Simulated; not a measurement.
SnRu₃N (anti-perovskite), relaxed with PBEsol (plane waves, PAW): a = b = c = 4.0413 Å, α = β = γ = 90.00°.

* **ΔH_f (eV/atom)**: 0.07
* **B₀ by P(V) fit (GPa)**: 269

Problem. The same phase is relaxed and computed with PBE in the same code. What are the cell and these values now?

Solution. a = 4.088 Å, b = 4.088 Å, c = 4.088 Å, α = 90.00°, β = 90.00°, γ = 90.00°.

- ΔH_f (eV/atom): 0.15
- B₀ by P(V) fit (GPa): 241

Typed or built starts, not in the databases checked: SnRu3N, anti-perovskite. Began spin-polarised and lost the moments: SnRu3N, anti-perovskite with PBEsol; SnRu3N, anti-perovskite with PBE. All cells were relaxed under the symmetry of their starts (and spin orders); stability against distortions was not tested throughout. Scalar-relativistic: spin–orbit coupling is off unless named, which matters more the heavier the elements.

Potentials: the earlier of the program's two PAW sets. The files were generated under PBE; for other functionals the program regenerates the frozen cores, and for LDA and PBEsol the local potential too.

The program is a plane-wave DFT code.

Formation energies count from the lowest solids of the elements computed at the same level, not from gases.
